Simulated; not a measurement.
TaSi2:
```cif
data_Si6Ta3
_chemical_formula_sum 'Ta3 Si6'
_space_group_name_H-M_alt 'P6422'
_space_group_IT_number 181
_space_group_name_Hall 'P 64 2 (0 0 2)'
_cell_length_a 4.76286
_cell_length_b 4.76286
_cell_length_c 6.55410
_cell_angle_alpha 90.000
_cell_angle_beta 90.000
_cell_angle_gamma 120.000
loop_
_atom_site_label
_atom_site_type_symbol
_atom_site_symmetry_multiplicity
_atom_site_Wyckoff_symbol
_atom_site_fract_x
_atom_site_fract_y
_atom_site_fract_z
_atom_site_occupancy
Ta1 Ta 3 c 0.50000 0.00000 0.00000 1
Si1 Si 6 i 0.15910 0.31819 0.00000 1
```

Relaxed with PBEsol.

**Question.** Decompose the optical modes at the zone centre into irreducible representations, and say which are infrared and Raman allowed.

**Answer.** Point group 622: Γ_opt = A1 + 2A2 + 3B1 + 2B2 + 4E1 + 4E2. Infrared: A2, E1. Raman: A1, E1, E2.

**Question.** Assign frequencies (DFPT, the unnamed program at the PBEsol level (PAW)).

**Answer.** B2 107, E1 149, E2 154, B1 167, E1 229, A2 233, B2 252, E1 265, B1 301, E2 301, E2 346, E1 364, A1 366, A2 376, B1 377, E2 410 cm⁻¹.

Subscripts of B labels follow the axes of the standard setting.

Space group P6_422. The workflow started from a Materials Project entry (that database holds measured and hypothetical structures alike); the Crystallography Open Database files this formula in space group No. 181, but the cells were not matched. Whether it is the stable phase at ambient conditions was not checked. Symmetry was held in the PBEsol relaxation; of distortions, only those at the zone centre were tested. No spin polarisation was allowed. As this level gives no gap, phonon frequencies hold no LO–TO term and depend on the k-mesh and smearing (Fermi–Dirac, 0.1 eV here). Spin–orbit coupling is left out wherever it is not named.

Potentials: the earlier of the program's two PAW sets. The files were generated under PBE; for other functionals the program regenerates the frozen cores, and for LDA and PBEsol the local potential too.
